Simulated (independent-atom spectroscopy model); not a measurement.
Calculated thin-foil intensities (RBEB ionisation, xraylib yields and rates) for an ideal detector. Only a fixed set of main lines is modelled (Kα, Kβ; from Sc Lℓ, Lη, Lα, Lβ1-4,6,15, Lγ1-3; from Gd Mα and Mβ, which are rough), and Siegbahn partners within 80 eV are merged at their weighted mean. Lines under 0.5 % are left out. Conditions: 100 keV beam, spectrum up to 20 keV.

Problem. Every element of the compound shows at least one peak. Which elements are present, and in what ratio?

```tsv
energy (keV)	relative intensity
2.905	3.7
3.112	1.1
3.286	100.0
3.487	39.1
3.559	10.1
3.608	0.74
3.714	11.0
3.922	4.4
4.160	1.9
4.453	3.5
4.929	1.1
5.031	89.6
5.489	39.2
5.497	5.9
5.593	8.9
5.660	0.81
5.851	14.7
6.327	6.6
6.610	3.5
```

In this model the signal per atom, relative to the largest, is 1.00 for the peak at 3.286, 0.896 for the peak at 5.031.

Solution. PrIn. Assignments: 2.905 In Lℓ, 3.112 In Lη, 3.286 In Lα1,2, 3.487 In Lβ1, 3.559 In Lβ3,4, 3.608 In Lβ6, 3.714 In Lβ2,15, 3.922 In Lγ1, 4.160 In Lγ2,3, 4.453 Pr Lℓ, 4.929 Pr Lη, 5.031 Pr Lα1,2, 5.489 Pr Lβ1, 5.497 Pr Lβ4, 5.593 Pr Lβ3, 5.660 Pr Lβ6, 5.851 Pr Lβ2,15, 6.327 Pr Lγ1, 6.610 Pr Lγ2,3. Intensity over signal per atom gives In 100.0/1.00 ≈ 100, Pr 89.6/0.896 ≈ 100, in the ratio 1 : 1.
